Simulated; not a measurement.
BaTe:
```xyz
4
Lattice="4.9152 0.0000 0.0000 0.0000 4.9152 0.0000 0.0000 0.0000 33.0000" Properties=species:S:1:pos:R:3 pbc="T T F"
Ba     0.0000     2.4576    14.8342
Te     2.4576     0.0000    14.7040
Te     0.0000     2.4576    18.2960
Ba     2.4576     0.0000    18.1658
```
Free-standing layer in the xy plane with vacuum along z and no interaction between images.

Relaxed with PBE.

### Question
All from PBE in a plane-wave PAW code, unless another level is named. Give the hole effective mass with spin–orbit coupling, in the valley at Γ.

### Answer
0.28 mₑ.

### Question
What about the ionisation potential (Kohn–Sham)?

### Answer
4.32 eV.

### Question
What about the electron affinity (Kohn–Sham)?

### Answer
2.54 eV.

Space group P4/nmm (square). The layer was typed in or built on a layer type; whether it exists free-standing was not checked. The PBE relaxation kept the symmetry of its start; whether a distortion lowers the energy is not shown. Scalar-relativistic: spin–orbit coupling is off unless named, which matters more the heavier the elements.

Potentials: the later of the program's two PAW sets.

Edges and masses are those of Kohn–Sham bands, whose gap is no quasiparticle gap.
